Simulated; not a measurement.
Input file for the program:

Input:
```yaml
crystal:
  lattice:
    - [-2.0827193149, 2.0827193149, 4.7686716269]
    - [2.0827193149, -2.0827193149, 4.7686716269]
    - [2.0827193149, 2.0827193149, -4.7686716269]
  atoms:
    - { symbol: Y, position: [0.0, 0.0, 0.0] }
    - { symbol: Si, position: [0.3669136637, 0.3669136637, 0.0] }
    - { symbol: Si, position: [0.6330863363, 0.6330863363, 0.0] }
    - { symbol: Ru, position: [0.25, 0.75, 0.5] }
    - { symbol: Ru, position: [0.75, 0.25, 0.5] }
kpoints:
  mp_grid: { grid: [14, 14, 14] }
  band_path:
    path:
      - [[0.0, 0.0, 0.0], [0.0, 0.0, 0.5], [0.25, 0.25, 0.25], [0.0, 0.5, 0.0], [0.0, 0.0, 0.0], [0.5, 0.5, -0.5], [0.2976877314, 0.7023122686, -0.2976877314]]  # Γ-X-P-N-Γ-M-S
      - [[-0.2976877314, 0.2976877314, 0.2976877314], [0.0, 0.0, 0.0]]  # S_0-Γ
      - [[0.0, 0.0, 0.5], [-0.0953754628, 0.0953754628, 0.5]]  # X-R
      - [[0.5, 0.5, -0.0953754628], [0.5, 0.5, -0.5]]  # G-M
    npoints: 12
hamiltonian:
  xc: r2scan
  pseudopotentials: { kind: paw }
scf:
  n_extra_bands: 10
  convergence: { dr2_threshold: 0.0000000001 }
  occupations: { method: gaussian, width: 0.05 }
checkpoint: { write: metal.run }
output:
  forces: true
  stress: true
  eigenvalues: true
  cutoff_correction: 700 eV
  dos:
    e_range: [-15.0, 12.0]
    de: 0.05
    nscf_kmesh: { grid: [21, 21, 21] }
    projected: { site_lists: { cell: [Ru, Si, Y] } }
```

Output (shortened):

```
Pseudopotential: Y, paw, valence charge 11
Pseudopotential: Si, paw, valence charge 4
Pseudopotential: Ru, paw, valence charge 16
Functional definition: r2SCAN
Crystal: 5 atoms, lattice volume = 82.741 Å³
Basis set: ecut = 500 eV, 2105 PW (Γ), exchange–correlation on 180×180×180 points (64 copies of the dense FFT grid, shifted against one another)
Bands: 36, of which v1, the nominal top of the filled ones, is band 26 counted from 1 (25 counted from 0)
Symmetry: 16 space group operations
Space group: I4/mmm (ITA 139), of the structure as read, at distance tolerance 4.4e-5 Å
k-points: 244 of 2744
SCF iter   1: F=—  HF=-16924.102664 eV  |F-HF|=—  |Δ(HF+E_count)|=         —  Δρ=8.57e-3  dr2=1.26e-1  dr2_τ=5.49e-2  ethr=1.77e-3  ⟨swp⟩=5.7  Hψ=35959  notcnv=0  defer=48
preconditioner: auto → Kerker (q_TF=auto, 2.517 Å⁻¹)
SCF iter   2: F=—  HF=-16924.146882 eV  |F-HF|=—  |Δ(HF+E_count)|=   4.42e-2  Δρ=5.32e-3  dr2=3.58e-2  dr2_τ=1.80e-3  ethr=2.47e-4  ⟨swp⟩=2.0  Hψ=12349  notcnv=0  defer=928
SCF iter   3: F=—  HF=-16924.142732 eV  |F-HF|=—  |Δ(HF+E_count)|=   4.15e-3  Δρ=1.76e-3  dr2=8.09e-3  dr2_τ=5.99e-4  ethr=7.02e-5  ⟨swp⟩=2.9  Hψ=14283  notcnv=0  defer=928
SCF iter   4: F=—  HF=-16924.142033 eV  |F-HF|=—  |Δ(HF+E_count)|=   6.99e-4  Δρ=6.58e-4  dr2=2.74e-4  dr2_τ=2.42e-5  ethr=1.59e-5  ⟨swp⟩=2.2  Hψ=10630  notcnv=0  defer=928
SCF iter   5: F=—  HF=-16924.142112 eV  |F-HF|=—  |Δ(HF+E_count)|=   7.90e-5  Δρ=2.21e-4  dr2=1.16e-4  dr2_τ=4.38e-6  ethr=5.37e-7  ⟨swp⟩=2.0  Hψ=11514  notcnv=0  defer=928
SCF iter   6: F=—  HF=-16924.142124 eV  |F-HF|=—  |Δ(HF+E_count)|=   1.24e-5  Δρ=5.77e-5  dr2=4.28e-6  dr2_τ=2.02e-7  ethr=2.27e-7  ⟨swp⟩=2.0  Hψ=10929  notcnv=0  defer=928
SCF iter   7: F=—  HF=-16924.142224 eV  |F-HF|=—  |Δ(HF+E_count)|=   9.96e-5  Δρ=1.70e-5  dr2=3.95e-7  dr2_τ=1.01e-8  ethr=8.39e-9  ⟨swp⟩=2.0  Hψ=12844  notcnv=0  defer=928
SCF iter   8: F=—  HF=-16924.142224 eV  |F-HF|=—  |Δ(HF+E_count)|=   1.51e-7  Δρ=7.00e-6  dr2=9.00e-8  dr2_τ=2.95e-9  ethr=7.75e-10  ⟨swp⟩=2.0  Hψ=12686  notcnv=0  defer=928
SCF iter  10: F=-16924.142224 eV  HF=-16924.142224 eV  |F-HF|=3.64e-12  |Δ(HF+E_count)|=  1.49e-10  Δρ=1.72e-7  dr2=2.17e-11  dr2_τ=2.03e-12  ethr=1.00e-12  ⟨swp⟩=8.3  Hψ=43503  notcnv=0
SCF 1 converged in 10 iterations: F = -16924.142224 eV  dr2 = 2.17e-11
NSCF: frozen V_eff on 112 k-points
NSCF: frozen V_eff on 726 k-points
SCF converged after 10 iterations
Free energy (F): -16924.142224 eV
Harris-Foulkes:  -16924.142224 eV  (|F-HF|=3.64e-12)
Internal energy: -16924.139578 eV  (E = F + TS)
E sigma→0 (E₀):  -16924.140901 eV
Entropy (-TS):   -0.002646 eV (-0.529 meV/atom)
Estimated correction to a cutoff of 700 eV: -0.006275 eV
Fermi energy:    14.691041 eV
--- Per-component energies (eV) ---
  E_band       = -393.633016
  E_kinetic    = 1426.364105
  E_local      = -4608.566090  (includes V_loc(G=0)·N_el)
  E_nonlocal   = 785.873347
  E_hartree    = 1662.817252
  E_xc         = -644.987436
  E_vxc        = -864.086978  (∫ρ·V_xc dr)
  E_paw        = -10839.797372  (= ΣΔE_a)
  E_vpaw       = -513.465656  (= ΣTr[D̂ρ^β])
  E_aug_tail   = 0.000236  (compensation charges beyond the density's cutoff)
  E_vtau       = 54.613288  (kinetic-family band-sum trace: ∫τ·v_τ [+ j·A + Jᵃ·Aᵃ] dr)
  E_ewald      = -4704.914889
  E_core_change = -0.928731  (= ΣΔE_core)
  E_smearing   = -0.002646  (= −TS)
  E_closure    = 0.000000  (closes the sum)
  Σ components = -16924.142224   (vs F -16924.142224, Δ=0.00e0)
  [band-id]    e_kinetic+e_local+e_nonlocal+2·e_hartree+e_vxc+e_vpaw+e_augmentation_tail+e_vtau = -393.633244   (vs E_band -393.633016, Δ=-2.28e-4)
--- Forces (eV/Å), atoms counted from 1 ---
  atom   1  Y      0.00000000     0.00000000     0.00000000
  atom   2  Si     0.00000000     0.00000000     0.00081386
  atom   3  Si     0.00000000     0.00000000    -0.00081386
  atom   4  Ru     0.00000000     0.00000000     0.00000000
  atom   5  Ru     0.00000000     0.00000000     0.00000000
  max |Σ_I F_I| component: 5.03e-17 eV/Å
--- Stress (GPa, compression-positive) ---
        0.005404       0.000000       0.000000
        0.000000       0.005404       0.000000
        0.000000       0.000000       0.002348
  P = ⅓ Tr σ = 0.0044 GPa (0.044 kbar)
--- Band table (eV; the first three rows and the last of 244) ---
  k-point 0: bands = ["-59.5061", "-59.4631", "-29.3119", "-28.9408", "-28.9408", "-28.7061", "-28.7061", "-28.7047", "-28.6462", "-8.6670", "-8.6670", "-8.5790", "3.8165", "6.9557", "8.8144", "10.4844", "10.4844", "10.7661", "12.5890", "12.8606", "12.8606", …
  k-point 1: bands = ["-59.5051", "-59.4641", "-29.3119", "-28.9426", "-28.9281", "-28.7194", "-28.7049", "-28.7031", "-28.6476", "-8.6715", "-8.6701", "-8.5785", "3.9081", "6.9982", "8.9005", "10.3102", "10.5426", "10.8962", "12.2151", "12.6786", "13.2636", …
  k-point 2: bands = ["-59.5020", "-59.4671", "-29.3122", "-28.9477", "-28.8925", "-28.7562", "-28.7015", "-28.6988", "-28.6515", "-8.6836", "-8.6786", "-8.5773", "4.1666", "7.1165", "9.1044", "10.0367", "10.7082", "11.1236", "11.8215", "12.0890", "13.5481", …
  k-point 243: bands = ["-59.5061", "-59.4631", "-29.3310", "-28.9410", "-28.9410", "-28.7061", "-28.7061", "-28.6841", "-28.6457", "-8.6637", "-8.6637", "-8.6015", "5.0607", "5.3750", "8.9336", "10.5146", "10.5146", "10.8519", "11.8849", "12.2361", …
```

Cost: roughly 220 core-seconds on shared cores.

The first step of the workflow began from a Materials Project structure, measured or hypothetical; the Crystallography Open Database files this formula in space group No. 139, but the cells were not matched. Whether it is the stable phase at ambient conditions was not checked. The r²SCAN relaxation kept the symmetry of its start; whether a distortion lowers the energy is not shown. No spin polarisation was allowed. Spin–orbit coupling is left out wherever it is not named.

Potentials: the later of the program's two PAW sets.

The program is a plane-wave DFT code.
